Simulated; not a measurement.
CsBr:
```yaml
crystal:
  lattice:
    - [4.35768, 0.00000, 0.00000]
    - [0.00000, 4.35768, 0.00000]
    - [0.00000, 0.00000, 4.35768]
  atoms:
    - { symbol: Cs, position: [0.00000, 0.00000, 0.00000] }
    - { symbol: Br, position: [0.50000, 0.50000, 0.50000] }
```

Relaxed with HSE06. Special points in fractions of this cell's reciprocal vectors: Γ (0.000, 0.000, 0.000); X (0.000, 0.500, 0.000); M (0.500, 0.500, 0.000); R (0.500, 0.500, 0.500).

Problem. List the band energies nearest the valence-band maximum at these points for plane-wave PAW HSE06.

Solution. In eV from the valence-band maximum; about four levels below and three above (degenerate sets whole), none deeper than 8.9 eV; points with the same levels are listed once.

```csv
k,below,above
Γ,-6.76 -6.76 -6.76 -0.01 -0.01 -0.01,5.50 6.10 6.10
X,-6.66 -6.66 -1.28 -0.19 -0.19,7.12 8.33 8.72
M,-6.60 -0.60 -0.60 0.00,6.39 6.65 8.44 8.44
R,-7.13 -7.13 -7.13 -1.12 -1.12 -1.12,9.44 9.44 9.44
```

Space group Pm-3m (CsCl type). The HSE06 relaxation kept the symmetry of its start. The hybrid was solved on a coarse mesh, the path and, where they were found, the r²SCAN edge points; its band edges are the extreme levels among these. Scalar-relativistic: spin–orbit coupling is off unless named, which matters more the heavier the elements.

Potentials: the later of the program's two PAW sets.
